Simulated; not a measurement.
Question: SiS2 in space group Ibam (No. 72; Si on 4a, S on 8j) is relaxed with the unnamed program at the r²SCAN level (PAW). What lattice parameters of the conventional cell result?

Answer: a = 5.800 Å, b = 9.906 Å, c = 5.545 Å.

Question: Give the free coordinates with the occupied sites.

Answer: In one choice of origin and axes:

```csv
atom,site,symmetry,x,y,z
Si,4a,222,0.0000,0.0000,0.2500
S,8j,..m,0.1997,0.1147,0.0000
```

Question: Is it a metal or does it have a gap at this level?

Answer: A gap of 3.30 eV, indirect.

The cell was relaxed with r²SCAN under the symmetry of its start. A crystal of weakly bound chains computed without a dispersion correction: the cell and the soft elastic constants depend strongly on that.

Potentials: the later of the program's two PAW sets.
